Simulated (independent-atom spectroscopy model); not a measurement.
# X-ray reflectivity of MgO / Fe / Rh / GaAs

Calculated: specular X-ray reflectivity by Parratt recursion with Névot-Croce roughness and Henke factors; no beam divergence or background; θ is the grazing angle of incidence, not 2θ. Photon energy 8047.8 eV; layers from the top.

```
layer  density (g/cm³)  thickness (nm)  roughness of its top (nm)
  MgO             3.17            16.7                        0.5
   Fe             6.92            29.4                       0.42
   Rh            11.38            8.83                        0.6
 GaAs             5.32       substrate                       0.96
```

(θ (°), log₁₀ R): (0.070, 0.00), (0.090, 0.00), (0.110, 0.00), (0.130, -0.01), (0.150, -0.01), (0.170, -0.01), (0.190, -0.01), (0.210, -0.01), (0.230, -0.02), (0.250, -0.03), (0.270, -0.05), (0.290, -0.13), (0.310, -0.36), (0.330, -0.51), (0.350, -0.45), (0.370, -0.58), (0.390, -0.68), (0.410, -0.87), (0.430, -2.09), (0.450, -1.31), (0.470, -1.35), (0.490, -1.52), (0.510, -1.70), (0.530, -2.90), (0.550, -1.63), (0.570, -1.40), (0.590, -1.74), (0.610, -2.60), (0.630, -2.19), (0.650, -2.13), (0.670, -2.53), (0.690, -2.99), (0.710, -3.32), (0.730, -3.08), (0.750, -2.69), (0.770, -2.89), (0.790, -4.10), (0.810, -2.59), (0.830, -2.22), (0.850, -2.31)

The reflectivity stays below one half from 0.31° on. Away from its ends the grid shows 6 minima deeper than 0.02 in log₁₀ R, and log₁₀ R is -2.3 at 0.85°.
